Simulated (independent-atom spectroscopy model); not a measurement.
**X-ray reflectivity of La / LiF / Cu / CdTe / GaN**

Calculated: specular X-ray reflectivity by Parratt recursion with Névot-Croce roughness and Henke factors; no beam divergence or background; θ is the grazing angle of incidence, not 2θ. Photon energy 8047.8 eV; layers from the top.

| layer | density (g/cm³) | thickness (nm) | roughness of its top (nm) |
| --- | --- | --- | --- |
| La | 5.93 | 5.15 | 0.88 |
| LiF | 2.41 | 4.87 | 0.61 |
| Cu | 7.98 | 54.8 | 0.19 |
| CdTe | 5.52 | 14.9 | 0.96 |
| GaN | 6.15 | substrate | 0.71 |

| θ (°) | log₁₀ R |
| --- | --- |
| 0.06 | -0.03 |
| 0.07 | -0.04 |
| 0.08 | -0.04 |
| 0.09 | -0.05 |
| 0.1 | -0.05 |
| 0.11 | -0.06 |
| 0.12 | -0.06 |
| 0.13 | -0.07 |
| 0.14 | -0.08 |
| 0.15 | -0.08 |
| 0.16 | -0.09 |
| 0.17 | -0.10 |
| 0.18 | -0.11 |
| 0.19 | -0.12 |
| 0.2 | -0.12 |
| 0.21 | -0.14 |
| 0.22 | -0.15 |
| 0.23 | -0.16 |
| 0.24 | -0.17 |
| 0.25 | -0.19 |
| 0.26 | -0.21 |
| 0.27 | -0.23 |
| 0.28 | -0.26 |
| 0.29 | -0.29 |
| 0.3 | -0.33 |
| 0.31 | -0.38 |
| 0.32 | -0.45 |
| 0.33 | -0.51 |
| 0.34 | -0.55 |
| 0.35 | -0.50 |
| 0.36 | -0.38 |
| 0.37 | -0.28 |
| 0.38 | -0.34 |
| 0.39 | -0.56 |
| 0.4 | -0.53 |
| 0.41 | -0.80 |
| 0.42 | -0.73 |
| 0.43 | -0.66 |
| 0.44 | -0.79 |
| 0.45 | -0.97 |
| 0.46 | -0.91 |
| 0.47 | -0.82 |
| 0.48 | -0.88 |
| 0.49 | -1.10 |
| 0.5 | -1.20 |
| 0.51 | -1.07 |
| 0.52 | -1.02 |
| 0.53 | -1.14 |
| 0.54 | -1.39 |
| 0.55 | -1.50 |

The reflectivity stays below one half from 0.38° on. Away from its ends the grid shows 5 minima deeper than 0.02 in log₁₀ R, and log₁₀ R is -1.5 at 0.55°.
